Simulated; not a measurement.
**NaTl-type ThPb**

Method: PBEsol, scalar-relativistic; no spin polarisation; PAW, 420 eV, Γ-centred 8×8×8 mesh, 0.05 eV Gaussian smearing. The datasets are the program's generated set soft_2.

```
Th Pb
1.0
     0.00000    3.89312    3.89312
     3.89312    0.00000    3.89312
     3.89312    3.89312    0.00000
Th Pb
2 2
Direct
  0.75000 0.75000 0.75000
  0.50000 0.50000 0.50000
  0.00000 0.00000 0.00000
  0.25000 0.25000 0.25000
```

This is a trial structure; measured cells of the compound in the Crystallography Open Database are in space group I41/amd.

Cell and atoms are those of this level's equilibrium.

The cell has space group Fd-3m (read at 0.01 Å). In it the stress is 0.00, 0.00, 0.00, 0.00, 0.00, 0.00 GPa and the largest force component 0.000 eV/Å. Each change below starts from this cell, without further relaxation. Stress is in GPa, positive in compression, in the order xx, yy, zz, yz, xz, xy; energies are counted from the cell above and are free energies with the smearing's entropy, which match forces and stress in a metal.

What happens when atom 3 (Pb) is moved by 0.08 Å along x?

The energy changes by 11.2 meV per cell, and the force on it along the shift is -0.281 eV/Å (−F/u = 3.51 eV/Å²). Stress: 0.05, 0.07, 0.07, -0.05, 0.00, 0.00.
```tsv
atom	Fx (eV/Å)	Fy	Fz
Th1	0.165	0.000	0.000
Th2	0.003	0.000	0.000
Pb3	-0.281	0.000	0.000
Pb4	0.113	0.000	0.000
```
In a harmonic crystal the energy would rise by −½F·u = ½ × 3.51 × 0.08² eV = 11.2 meV, which matches.

What stress follows from an engineering strain of -2 % in xz, atoms carried along?

0.02, 0.16, 0.02, 0.00, 0.82, 0.00 GPa; the energy changes by 6.0 meV per cell.
```
atom  Fx (eV/Å)      Fy     Fz
 Th1      0.000  -0.062  0.000
 Th2      0.000   0.062  0.000
 Pb3      0.000   0.010  0.000
 Pb4      0.000  -0.010  0.000
```
The change of the stress over the strain gives a clamped-atom stiffness of about 41 GPa for this component.
In a harmonic crystal the energy would rise by V(½Cε² − σ₀ε), with σ₀ the stress of the unstrained cell, = 6.1 meV, which matches.

Spin–orbit coupling, which matters for such heavy elements, is left out.

Timing: 3 timed runs behind this (PBEsol single point; inputs of 4 atoms) took 11 to 15 s of wall time each, on 4 threads (processor not recorded). The program was a development build.
